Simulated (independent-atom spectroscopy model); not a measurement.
HoAl: photoelectron survey

Material: HoAl, density 6.968 g/cm³ (from a DFT-relaxed cell). Simulated survey. Each area is atoms × Dirac-Hartree-Slater cross section × dipole angular factor (unpolarised light) × TPP-2M mean free path, with flat transmission and tabulated elemental binding energies, so there are no chemical shifts. The TPP-2M gap parameter is set to 0, which shortens the paths if the solid is an insulator. At this photon energy non-dipole terms are ignored and TPP-2M is extrapolated. Listed are full shells bound by more than 14 eV, with kinetic energy above 150 eV and area above 1 % of the strongest (a doublet is listed only if both partners pass the cuts on binding and kinetic energy, and then whole if its stronger partner passes 1 %); Auger lines and the 2s levels of N, O and F are left out, and shallow levels are bands in real solids.

Conditions: photon energy 5414.7 eV, 60° between source and analyser.

| binding energy (eV) | assignment | relative intensity |
| --- | --- | --- |
| 24.1 | Ho 5p3/2 | 3.7 |
| 30.8 | Ho 5p1/2 | 2.2 |
| 49.3 | Ho 5s | 2.5 |
| 117.8 | Al 2s | 2.4 |
| 160.0 | Ho 4d | 33.4 |
| 308.2 | Ho 4p3/2 | 28.4 |
| 343.5 | Ho 4p1/2 | 15.7 |
| 432.4 | Ho 4s | 14.2 |
| 1351.0 | Ho 3d5/2 | 88.6 |
| 1392.0 | Ho 3d3/2 | 64.6 |
| 1559.0 | Al 1s | 31.0 |
| 1741.0 | Ho 3p3/2 | 100.0 |
| 1923.0 | Ho 3p1/2 | 51.7 |
| 2128.0 | Ho 3s | 38.9 |

Question: How do the shares of the listed intensity compare with the atomic fractions?

Answer: Ho: 93.0 % of the intensity, 50.0 % of the atoms; Al: 7.0 % of the intensity, 50.0 % of the atoms. Subshell cross sections and mean free paths differ from peak to peak.
